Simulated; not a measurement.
Unnamed-code input:

Unnamed-code input:
```yaml
crystal:
  lattice:
    - [-2.7871193121, 2.7871193121, 4.0161960562]
    - [2.7871193121, -2.7871193121, 4.0161960562]
    - [2.7871193121, 2.7871193121, -4.0161960562]
  atoms:
    - { symbol: Sr, position: [0.25, 0.75, 0.5] }
    - { symbol: Sr, position: [0.75, 0.25, 0.5] }
    - { symbol: Zn, position: [0.5, 0.5, 0.0] }
    - { symbol: W, position: [0.0, 0.0, 0.0] }
    - { symbol: O, position: [0.8024982809, 0.7186380159, 0.5211362968] }
    - { symbol: O, position: [0.1975017191, 0.2813619841, 0.4788637032] }
    - { symbol: O, position: [0.7186380159, 0.1975017191, 0.916139735] }
    - { symbol: O, position: [0.2813619841, 0.8024982809, 0.083860265] }
    - { symbol: O, position: [0.2391358815, 0.2391358815, 0.0] }
    - { symbol: O, position: [0.7608641185, 0.7608641185, 0.0] }
kpoints:
  mp_grid: { grid: [7, 7, 7] }
hamiltonian:
  xc: r2scan
  pseudopotentials: { kind: paw }
scf:
  occupations: { method: gaussian, width: 0.01 }
relax:
  f_tol: 0.01
  max_steps: 60
  cell: { stress_tol: 0.015 }
output: { eigenvalues: true }
```

Output (shortened):

```
Relaxation: its limit of steps is 60 (relax.max_steps)
Pseudopotentials: kind: paw
Pseudopotential: Sr, paw, valence charge 10
Pseudopotential: Zn, paw, valence charge 12
Pseudopotential: W, paw, valence charge 14
Pseudopotential: O, paw, valence charge 6
Functional definition: r2SCAN
Crystal: 10 atoms, lattice volume = 124.792 Å³
Basis set: ecut = 500 eV, 3159 PW (Γ), exchange–correlation on 180×180×180 points (64 copies of the dense FFT grid, shifted against one another)
Bands: 51, of which v1, the nominal top of the filled ones, is band 41 counted from 1 (40 counted from 0)
Symmetry: 8 space group operations
Space group: I4/m (ITA 87), of the structure as read, at distance tolerance 5.0e-5 Å
k-points: 52 of 343
PAW frozen core: Sr, regenerated for the run's functional
PAW frozen core: Zn, regenerated for the run's functional
PAW frozen core: W, regenerated for the run's functional
PAW frozen core: O, regenerated for the run's functional
Initial wavefunctions: pseudopotential atomic-orbital guess
Eigensolver: davidson
Functional: x = r2scan, c = r2scan; τ floored in thin density (d = 2e-4 eV/Å³)
all-band conjugate gradients solve this SCF's bands
SCF 1 converged in 9 iterations: F = -24256.187754 eV  dr2 = 1.07e-8
relax step   1: F+E_penalty+E_count = -24256.18775372 eV  Δ(F+E_penalty+E_count) = +0.000e0 eV  max|allowed force component| = 2.411e-3 eV/Å  Δτ_max = 0.0000 Å  P = +0.012 GPa  Ω = 124.792 Å³  (9 SCF iters, dr2 threshold 1.00e-7 eV, accepted)
density extrapolation: transplant  |δρ|_rms = 6.183e-2 e/Å³  SAD shift = 4.516e-4 e/Å³
Crystal: 10 atoms, lattice volume = 124.803 Å³
Initial density: handed on by an earlier stage of this run
Initial wavefunctions: those handed on with the density
SCF 2 converged in 6 iterations: F = -24256.187750 eV  dr2 = 1.76e-10
relax step   2: F+E_penalty+E_count = -24256.18774965 eV  Δ(F+E_penalty+E_count) = +4.067e-6 eV  max|allowed force component| = 7.569e-4 eV/Å  Δτ_max = 0.0003 Å  P = -0.005 GPa  Ω = 124.803 Å³  energy of the carried Pulay correction = -5.883e-6 eV  (6 SCF …
Crystal: 10 atoms, lattice volume = 124.803 Å³
Initial wavefunctions: pseudopotential atomic-orbital guess (no wavefunctions were taken with the density)
SCF 3 converged in 8 iterations: F = -24256.187765 eV  dr2 = 2.52e-12
relax step   3: F+E_penalty+E_count = -24256.18776483 eV  Δ(F+E_penalty+E_count) = -1.518e-5 eV  max|allowed force component| = 7.587e-4 eV/Å  Δτ_max = 0.0000 Å  P = -0.005 GPa  Ω = 124.803 Å³  stress off target by 1.08e-2 GPa  SCF on the basis re-selected at …
SCF converged after 8 iterations
Stability not checked: this state was not tested for a lower state beside it, because too few of the mixer's solves of this state at the end of the SCF gave a …
Free energy (F): -24256.187765 eV
Harris-Foulkes:  -24256.187765 eV  (|F-HF|=7.28e-12)
Internal energy: -24256.187765 eV  (E = F + TS)
E sigma→0 (E₀):  -24256.187765 eV
Fermi energy:    10.997030 eV
--- Per-component energies (eV) ---
  E_band       = -289.895020
  E_kinetic    = 2134.132811
  E_local      = -5749.622052  (includes V_loc(G=0)·N_el)
  E_nonlocal   = 1310.288016
  E_hartree    = 2052.197366
  E_xc         = -1143.647127
  E_vxc        = -1306.629884  (∫ρ·V_xc dr)
  E_paw        = -16839.928909  (= ΣΔE_a)
  E_vpaw       = -858.187084  (= ΣTr[D̂ρ^β])
  E_aug_tail   = 0.006014  (compensation charges beyond the density's cutoff)
  E_vtau       = 75.722505  (kinetic-family band-sum trace: ∫τ·v_τ [+ j·A + Jᵃ·Aᵃ] dr)
  E_ewald      = -6018.359599
  E_core_change = -1.254286  (= ΣΔE_core)
  E_smearing   =  0.000000  (= −TS)
  E_closure    = 0.000000  (closes the sum)
  Σ components = -24256.187765   (vs F -24256.187765, Δ=0.00e0)
--- Forces (eV/Å), atoms counted from 1 ---
  atom   1  Sr     0.00000000     0.00000000     0.00000000
  atom   2  Sr     0.00000000     0.00000000     0.00000000
  atom   3  Zn     0.00000000     0.00000000     0.00000000
  atom   4  W      0.00000000     0.00000000     0.00000000
  atom   5  O      0.00035909    -0.00065345     0.00000000
  atom   6  O     -0.00035909     0.00065345     0.00000000
  atom   7  O      0.00065345     0.00035909     0.00000000
  atom   8  O     -0.00065345    -0.00035909     0.00000000
  atom   9  O      0.00000000     0.00000000    -0.00075869
  atom  10  O      0.00000000     0.00000000     0.00075869
  max |Σ_I F_I| component: 6.94e-18 eV/Å
--- Stress (GPa, compression-positive) ---
       -0.002397      -0.000005       0.000000
        0.000005      -0.002397       0.000000
        0.000000       0.000000      -0.010756
  P = ⅓ Tr σ = -0.0052 GPa (-0.052 kbar)
  The stress holds the Pulay correction. Without it, at fixed plane waves, as pw.x and ABINIT print it: P = -0.0879 GPa
  The stress includes an estimate of the error left by incomplete SCF convergence (largest component  0.0000 GPa …
--- Band table (eV; the first three rows and the last of 52) ---
  k-point 0: bands = ["-67.0286", "-30.6157", "-30.6026", "-30.6026", "-24.4035", "-24.3505", "-9.4323", "-8.7034", "-8.5252", "-7.9740", "-7.9740", "-7.9538", "-6.0515", "-6.0515", "-5.7746", "-5.7234", "-5.7234", "-5.7144", "3.3271", "3.6637", "3.6953", …
  k-point 1: bands = ["-67.0286", "-30.6158", "-30.6028", "-30.6027", "-24.3994", "-24.3536", "-9.4240", "-8.7333", "-8.5359", "-8.0563", "-8.0233", "-7.9859", "-5.9925", "-5.9524", "-5.7661", "-5.7255", "-5.6638", "-5.6238", "3.4087", "3.6818", "3.9600", …
  k-point 2: bands = ["-67.0286", "-30.6159", "-30.6031", "-30.6028", "-24.3902", "-24.3603", "-9.4374", "-8.7978", "-8.5278", "-8.2297", "-8.1597", "-7.9907", "-5.8560", "-5.7631", "-5.7326", "-5.7168", "-5.5361", "-5.4494", "3.3175", "3.6760", "4.2708", …
  k-point 51: bands = ["-67.0286", "-30.6164", "-30.6029", "-30.6028", "-24.3810", "-24.3677", "-9.5253", "-8.8857", "-8.5483", "-8.1972", "-8.1613", "-8.0083", "-5.7923", "-5.7404", "-5.6866", "-5.5921", "-5.5678", "-5.2703", "3.1513", "3.7249", "3.8955", …
  band table: 51 of 51 bands, residual norms ≤ 1.0e-3 eV
--- Relaxed structure (2 steps of the walk, 2 accepted, 1 SCFs on fresh bases) ---
  F+E_penalty+E_count = -24256.18776483 eV   max|allowed force component| = 7.587e-4 eV/Å   (the final SCF, on the basis selected at the relaxed cell)
to start a new deck from the relaxed geometry:
  cell:  # Å, volume = 124.8032 Å³
    - [-2.787253455141725, 2.787253455141725, 4.016176661841633]
    - [2.787253455141725, -2.787253455141725, 4.016176661841633]
    - [2.787253455141725, 2.787253455141725, -4.016176661841633]
  atoms:
    - { symbol: Sr, position: [0.24999999999999997, 0.7500000000000001, 0.5000000000000001] }
    - { symbol: Sr, position: [0.7500000000000001, 0.24999999999999997, 0.5000000000000001] }
    - { symbol: Zn, position: [0.5, 0.5, 0.0] }
    - { symbol: W, position: [0.0, 0.0, 0.0] }
    - { symbol: O, position: [0.8024544031869838, 0.7186696041555352, 0.5211240073425191] }
    - { symbol: O, position: [0.1975455968130161, 0.2813303958444648, 0.4788759926574808] }
    - { symbol: O, position: [0.718669604155535, 0.19754559681301612, 0.9162152009685511] }
    - { symbol: O, position: [0.28133039584446484, 0.8024544031869838, 0.0837847990314487] }
    - { symbol: O, position: [0.2391364093898451, 0.2391364093898451, 0.0] }
    - { symbol: O, position: [0.7608635906101548, 0.7608635906101548, 0.0] }
```

Cost: about 4 core-minutes (a rough figure) on shared cores.

The workflow started from a Materials Project entry (that database holds measured and hypothetical structures alike); the Crystallography Open Database copy checked does not list it. COD files the formula under space group No. 14, 225, so this cell is another polymorph or a model. With Zn and W taken as one species the cell has the higher symmetry I4/mcm, so it may be an ordered model of a mixed-site phase. Its standing as an ambient phase is unchecked. The r²SCAN relaxation kept the symmetry of its start; whether a distortion lowers the energy is not shown. The run is not spin-polarised. No Hubbard U is applied. Spin–orbit coupling is left out wherever it is not named.

Potentials: the later of the program's two PAW sets.

The unnamed code is a plane-wave DFT program.
